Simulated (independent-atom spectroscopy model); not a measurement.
X-ray reflectivity of Ga₂O₃ / Al₂O₃

Calculated: specular X-ray reflectivity by Parratt recursion with Névot-Croce roughness and Henke factors; no beam divergence or background; θ is the grazing angle of incidence, not 2θ. Photon energy 17479.3 eV; layers from the top.

```
layer  density (g/cm³)  thickness (nm)  roughness of its top (nm)
Ga₂O₃             5.23            5.69                       0.54
Al₂O₃             3.95       substrate                       0.95
```

(θ (°), log₁₀ R): (0.100, -0.03), (0.150, -0.70), (0.200, -1.34), (0.250, -1.86), (0.300, -2.38), (0.350, -2.85), (0.400, -3.19), (0.450, -3.38), (0.500, -3.54), (0.550, -3.75), (0.600, -3.99), (0.650, -4.26), (0.700, -4.51), (0.750, -4.72), (0.800, -4.91), (0.850, -5.09), (0.900, -5.29), (0.950, -5.51), (1.000, -5.72), (1.050, -5.94), (1.100, -6.15), (1.150, -6.36), (1.200, -6.58), (1.250, -6.79), (1.300, -7.02), (1.350, -7.25), (1.400, -7.48), (1.450, -7.71), (1.500, -7.95), (1.550, -8.19), (1.600, -8.43), (1.650, -8.69), (1.700, -8.94)

The reflectivity stays below one half from 0.15° on. Away from its ends the grid shows no minima deeper than 0.02 in log₁₀ R, and log₁₀ R is -8.9 at 1.7°.
